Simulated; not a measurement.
Input file for the program:

Input:
```yaml
crystal:
  lattice:
    - [0.0, 1.9647390042, 1.9647390042]
    - [1.9647390042, 0.0, 1.9647390042]
    - [1.9647390042, 1.9647390042, 0.0]
  atoms:
    - { symbol: Pt, position: [0.0, 0.0, 0.0] }
kpoints:
  mp_grid: { grid: [18, 18, 18] }
  band_path:
    path:
      - [[0.0, 0.0, 0.0], [0.5, 0.0, 0.5], [0.625, 0.25, 0.625]]  # Γ-X-U
      - [[0.375, 0.375, 0.75], [0.0, 0.0, 0.0], [0.5, 0.5, 0.5], [0.5, 0.25, 0.75], [0.5, 0.0, 0.5]]  # K-Γ-L-W-X
    npoints: 18
hamiltonian:
  xc: r2scan
  dispersion: d4
  pseudopotentials: { paw: { folder: ./paw }, kind: paw }
scf:
  n_extra_bands: 8
  convergence: { dr2_threshold: 0.0000000001 }
  occupations: { method: gaussian, width: 0.1 }
checkpoint: { write: metal.run }
output:
  forces: true
  stress: true
  eigenvalues: true
  cutoff_correction: 700 eV
  dos:
    e_range: [-15.0, 12.0]
    de: 0.05
    nscf_kmesh: { grid: [27, 27, 27] }
    projected: { site_lists: { cell: [Pt] } }
```

Output (shortened):

```
Pseudopotential: Pt, paw, valence charge 18
Functional definition: r2SCAN
Crystal: 1 atoms, lattice volume = 15.169 Å³
Basis set: ecut = 500 eV, 387 PW (Γ), exchange–correlation on 96×96×96 points (64 copies of the dense FFT grid, shifted against one another)
Bands: 17, of which v1, the nominal top of the filled ones, is band 9 counted from 1 (8 counted from 0)
Symmetry: 48 space group operations
Space group: Fm-3m (ITA 225), of the structure as read, at distance tolerance 2.5e-5 Å
k-points: 195 of 5832
SCF iter   1: F=—  HF=-12538.637580 eV  |F-HF|=—  |Δ(HF+E_count)|=         —  Δρ=6.70e-2  dr2=6.36e-1  dr2_τ=3.50e-2  ethr=3.10e-3  ⟨swp⟩=5.0  Hψ=16832  notcnv=0  defer=4
preconditioner: auto → none
SCF iter   2: F=—  HF=-12538.492635 eV  |F-HF|=—  |Δ(HF+E_count)|=   1.45e-1  Δρ=3.28e-2  dr2=1.38e-1  dr2_τ=1.42e-2  ethr=3.10e-3  ⟨swp⟩=2.0  Hψ=5769  notcnv=0  defer=605
SCF iter   3: F=—  HF=-12538.504878 eV  |F-HF|=—  |Δ(HF+E_count)|=   1.22e-2  Δρ=6.29e-3  dr2=4.37e-3  dr2_τ=2.73e-4  ethr=7.66e-4  ⟨swp⟩=2.3  Hψ=4498  notcnv=0  defer=607
SCF iter   4: F=—  HF=-12538.506605 eV  |F-HF|=—  |Δ(HF+E_count)|=   1.73e-3  Δρ=1.33e-3  dr2=2.47e-4  dr2_τ=2.22e-5  ethr=2.43e-5  ⟨swp⟩=2.0  Hψ=3675  notcnv=0  defer=607
SCF iter   5: F=—  HF=-12538.506533 eV  |F-HF|=—  |Δ(HF+E_count)|=   7.20e-5  Δρ=1.27e-4  dr2=1.80e-6  dr2_τ=2.07e-7  ethr=1.37e-6  ⟨swp⟩=2.4  Hψ=3918  notcnv=0  defer=607
SCF iter   6: F=—  HF=-12538.506529 eV  |F-HF|=—  |Δ(HF+E_count)|=   3.98e-6  Δρ=2.01e-5  dr2=5.03e-8  dr2_τ=5.06e-9  ethr=9.99e-9  ⟨swp⟩=2.7  Hψ=4110  notcnv=0  defer=607
SCF iter   7: F=—  HF=-12538.506529 eV  |F-HF|=—  |Δ(HF+E_count)|=   9.90e-9  Δρ=1.36e-6  dr2=2.30e-10  dr2_τ=2.23e-11  ethr=2.80e-10  ⟨swp⟩=2.1  Hψ=3958  notcnv=0  defer=607
SCF iter   8: F=-12538.506529 eV  HF=-12538.506529 eV  |F-HF|=7.28e-12  |Δ(HF+E_count)|=  1.82e-11  Δρ=1.01e-7  dr2=5.32e-13  dr2_τ=8.79e-13  ethr=1.00e-12  ⟨swp⟩=9.0  Hψ=14963  notcnv=0
SCF 1 converged in 8 iterations: F = -12538.506529 eV  dr2 = 5.32e-13
NSCF: frozen V_eff on 110 k-points
NSCF: frozen V_eff on 560 k-points
SCF converged after 8 iterations
Free energy (F): -12538.506529 eV
Harris-Foulkes:  -12538.506529 eV  (|F-HF|=7.28e-12)
Internal energy: -12538.496366 eV  (E = F + TS)
E sigma→0 (E₀):  -12538.501448 eV
Entropy (-TS):   -0.010163 eV (-10.163 meV/atom)
Estimated correction to a cutoff of 700 eV: -0.001986 eV
Fermi energy:    22.949081 eV
--- Per-component energies (eV) ---
  E_band       = -150.073507
  E_kinetic    = 597.826929
  E_local      = -1436.485993  (includes V_loc(G=0)·N_el)
  E_nonlocal   = 205.498211
  E_hartree    = 547.273564
  E_xc         = -220.468264
  E_vxc        = -300.231746  (∫ρ·V_xc dr)
  E_paw        = -9509.843177  (= ΣΔE_a)
  E_vpaw       = -331.073075  (= ΣTr[D̂ρ^β])
  E_aug_tail   = 0.000698  (compensation charges beyond the density's cutoff)
  E_vtau       = 19.844316  (kinetic-family band-sum trace: ∫τ·v_τ [+ j·A + Jᵃ·Aᵃ] dr)
  E_ewald      = -2721.812644
  E_disp       = -0.254074  (pairwise vdW)
  E_core_change = -0.231617  (= ΣΔE_core)
  E_smearing   = -0.010163  (= −TS)
  E_closure    = 0.000000  (closes the sum)
  Σ components = -12538.506529   (vs F -12538.506529, Δ=0.00e0)
  [band-id]    e_kinetic+e_local+e_nonlocal+2·e_hartree+e_vxc+e_vpaw+e_augmentation_tail+e_vtau = -150.073533   (vs E_band -150.073507, Δ=-2.62e-5)
--- Forces (eV/Å), atoms counted from 1 ---
  atom   1  Pt     0.00000000     0.00000000     0.00000000
  max |Σ_I F_I| component: 0.0 eV/Å
--- Stress (GPa, compression-positive) ---
       -0.000148       0.000000       0.000000
        0.000000      -0.000148       0.000000
        0.000000       0.000000      -0.000148
  P = ⅓ Tr σ = -0.0001 GPa (-0.001 kbar)
--- Band table (eV; the first three rows and the last of 195) ---
  k-point 0: bands = ["-77.6658", "-30.9692", "-30.9692", "-30.9692", "12.5371", "19.0620", "19.0620", "19.0620", "21.2057", "21.2057", "38.3273", "43.4491", "43.4491", "43.4491", "49.2562", "55.9383", "55.9383"]
  k-point 1: bands = ["-77.6647", "-30.9846", "-30.9714", "-30.9714", "12.6668", "19.0051", "19.1136", "19.1136", "21.1776", "21.1776", "38.5240", "42.7909", "43.6420", "43.6420", "49.9798", "54.4029", "55.2246"]
  k-point 2: bands = ["-77.6615", "-31.0290", "-30.9778", "-30.9778", "13.0435", "18.8597", "19.2479", "19.2479", "21.1184", "21.1184", "39.0581", "41.3788", "44.2024", "44.2024", "50.6326", "53.0938", "53.5714"]
  k-point 194: bands = ["-77.6170", "-31.3262", "-31.2766", "-31.1612", "17.1017", "17.8478", "18.7749", "20.9417", "23.4673", "30.4910", "30.8901", "32.3305", "35.5932", "47.8964", "48.9458", "50.7990", "55.8836"]
```

Cost: around 20 core-seconds (rough) on shared cores.

Symmetry was held in the r²SCAN+D4 relaxation. The run is not spin-polarised. The pairwise dispersion correction was not fitted to metals. Scalar-relativistic: spin–orbit coupling is off unless named, which matters more the heavier the elements.

Potentials: the earlier of the program's two PAW sets. The files were generated under PBE; for other functionals the program regenerates the frozen cores, and for LDA and PBEsol the local potential too.

The program is a plane-wave DFT code.
